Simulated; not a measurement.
A starting guess for ZrTa:

```xyz
2
Lattice="0.0000 2.7885 2.7885 2.7885 0.0000 2.7885 2.7885 2.7885 0.0000" Properties=species:S:1:pos:R:3 pbc="T T T"
Ta     0.0000     0.0000     0.0000
Zr     2.7885     2.7885     2.7885
```

Question: What pressure does DFT-PBE with PAW potentials find here?

Answer: 4.9 GPa.

Question: Cell and atoms are relaxed under the start's symmetry. What changes?

Answer: The volume grows by 4.7 % and the energy changes by -15 meV/atom; space group Fm-3m. Structure at the end of this first relaxation, on a coarse k-mesh:
```xyz
2
Lattice="0.0000 2.8315 2.8315 2.8315 0.0000 2.8315 2.8315 2.8315 0.0000" Properties=species:S:1:pos:R:3 pbc="T T T"
Ta     0.0000     0.0000     0.0000
Zr     2.8315     2.8315     2.8315
```

The start of the workflow was typed in or built on a structure type; neither database checked (COD, Materials Project) lists it. Its standing as an ambient phase is unchecked. The cell was relaxed with PBE under the symmetry of its start; its stability against distortions is not shown here. No spin polarisation was allowed. Its formation energy is positive at this level, so the cell may be metastable or incomplete. Spin–orbit coupling is left out wherever it is not named.

Potentials: the later of the program's two PAW sets.
